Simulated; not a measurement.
## From formation energies to a reaction energy: La4LuF3

Level of theory: DFT PBE, scalar-relativistic, plane waves, PAW. All cells share a 420 eV cutoff and Γ-centred k meshes spaced about 0.3 Å⁻¹ or finer (0.25 for metals, 2π included). No spin polarisation.

The zero of energy is the elements' standard structures at the same level (F₂ as a molecule); no fitted shifts are applied.

Temperature and zero-point effects are left out.

A trial structure of La4LuF3 (reached from: Zn3CdO4 type (P3m1); relaxed: space group P3m1 (No. 156), a = 3.989 Å, c = 16.196 Å) has a formation energy of -1.757 eV/atom. At its composition the lowest mixture among the elements and 3 reference phases computed alike (others may be missing) consists of these:

| phase | source | ΔE_f (eV/atom) |
| --- | --- | --- |
| La (solid) | element | 0.000 |
| Lu (solid) | element | 0.000 |
| LaF3 (P-3c1) | Materials Project | -4.139 |

Task: Write the balanced decomposition and find its energy per atom, per formula unit and per mole of formula units.

Result: Balancing La, Lu and F gives La4LuF3 → 3 La + Lu + LaF3. The left side holds 8 atoms, and the products take 3/8 (La), 1/8 (Lu) and 4/8 (LaF3) of them. The mixture therefore lies at 3/8 × (0.000) + 1/8 × (0.000) + 4/8 × (-4.139) = -2.070 eV/atom. The reaction energy is -2.070 − (-1.757) = -0.313 eV/atom. Times 8 atoms that is -2.504 eV per La4LuF3, and times 96.485 it is -242 kJ per mole of La4LuF3. Decomposition is downhill, so the trial structure is unstable against this mixture.
